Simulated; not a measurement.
In the unnamed program at the r²SCAN level (PAW), ZnS in the rock salt structure (Fm-3m) relaxes to a = 5.062 Å. S has 6 nearest neighbours from 2.53 Å (octahedral); Zn has 6 nearest neighbours from 2.53 Å (octahedral). Its formation energy from the elements is -0.67 eV/atom, with no fitted shifts.

The Kohn–Sham gap is 0.13 eV (indirect). The valence maximum lies on the K–Γ line, 50 % of the way from K and the conduction minimum at X (3 equivalent valleys). Electrons at the band edge weigh 0.16, 0.16, 0.46 mₑ (principal values). The hole mass is 0.23, 0.72, 5.0 mₑ (principal values).

The bulk modulus is 97.9 GPa. The relaxed-ion elastic constants in GPa are C11 = 155, C12 = 69.4, C44 = 63.9. The elastic constants imply a Debye temperature near 432 K.

This is a known high-pressure phase of the composition, computed here at zero pressure and temperature. The cell was relaxed with r²SCAN under the symmetry of its start; whether a distortion lowers the energy is not shown. The references are the lowest solids computed at this level, not always the standard phases.

Potentials: the later of the program's two PAW sets.
